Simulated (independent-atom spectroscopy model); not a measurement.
Model calculation of the specular X-ray reflectivity by Parratt recursion with Névot-Croce roughness and Henke factors; no beam divergence or background; θ is the grazing angle of incidence, not 2θ. Photon energy 6930.3 eV (λ = 1.7890 Å).

Question: A film of HfN lies on Si (density 2.33 g/cm³, roughness 0.49 nm). What thickness, density and surface roughness give this curve?

```
θ (°)  log₁₀ R
 0.08    -0.01
 0.11    -0.02
 0.14    -0.02
 0.17    -0.03
  0.2    -0.03
 0.23    -0.04
 0.26    -0.04
 0.29    -0.05
 0.32    -0.06
 0.35    -0.07
 0.38    -0.08
 0.41    -0.09
 0.44    -0.11
 0.47    -0.14
  0.5    -0.19
 0.53    -0.30
 0.56    -0.53
 0.59    -0.81
 0.62    -0.89
 0.65    -1.14
 0.68    -1.27
 0.71    -1.21
 0.74    -1.63
 0.77    -1.56
  0.8    -1.47
 0.83    -1.87
 0.86    -1.95
 0.89    -1.68
 0.92    -1.91
 0.95    -2.37
 0.98    -2.01
 1.01    -1.94
 1.04    -2.35
 1.07    -2.54
  1.1    -2.15
 1.13    -2.20
 1.16    -2.70
 1.19    -2.65
 1.22    -2.32
 1.25    -2.44
 1.28    -2.97
 1.31    -2.80
 1.34    -2.49
 1.37    -2.63
  1.4    -3.16
 1.43    -2.96
 1.46    -2.67
 1.49    -2.79
 1.52    -3.30
 1.55    -3.14
 1.58    -2.83
 1.61    -2.93
 1.64    -3.41
 1.67    -3.34
  1.7    -3.00
 1.73    -3.05
 1.76    -3.48
 1.79    -3.53
 1.82    -3.16
 1.85    -3.17
```

Answer: The curve was made with thickness 39.4 nm, density 13.28 g/cm³ and roughness 0.19 nm. In a fit the fringe spacing fixes the thickness, the fringe contrast, and the critical angle where the film's is the higher one, the density, and the decay at high angle the roughness. Three successive clear minima on this grid, from 1.52° to 1.79°, give λ/(2Δsin θ) ≈ 38 nm without a refraction correction.
